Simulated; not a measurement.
Given:

LiF:
```cif
data_F2Li2
_chemical_formula_sum 'Li2 F2'
_space_group_name_H-M_alt 'P 1'
_space_group_IT_number 1
_cell_length_a 3.29582
_cell_length_b 3.29582
_cell_length_c 4.01413
_cell_angle_alpha 90.000
_cell_angle_beta 90.000
_cell_angle_gamma 120.000
loop_
_space_group_symop_operation_xyz
  'x, y, z'
loop_
_atom_site_label
_atom_site_type_symbol
_atom_site_fract_x
_atom_site_fract_y
_atom_site_fract_z
_atom_site_occupancy
Li1 Li 0.33333 0.66667 0.75000 1
F1 F 0.66667 0.33333 0.75000 1
F2 F 0.33333 0.66667 0.25000 1
Li2 Li 0.66667 0.33333 0.25000 1
```

This is the PBEsol-relaxed structure.

Task: All from DFT-PBEsol with PAW potentials, unless another level is named. Predict the electronic dielectric constant ε∞ (DFPT).

Result: 1.93 (xx = yy), 1.95 (zz).

Task: Give the static dielectric constant ε0 (ions relaxed, cell fixed).

Result: 4.62 (xx = yy), 10.5 (zz).

Task: Give the Born charges (a third of the trace).

Result: Li +1.00, F -1.00 e.

Space group P6_3/mmc. The start of the workflow was typed in or built on a structure type; neither database checked (COD, Materials Project) lists it. It is not the phase usual at ambient conditions (space group No. 225). The cell was relaxed with PBEsol under the symmetry of its start; its stability against distortions is not shown here.

Potentials: the earlier of the program's two PAW sets. The files were generated under PBE; for other functionals the program regenerates the frozen cores, and for LDA and PBEsol the local potential too.
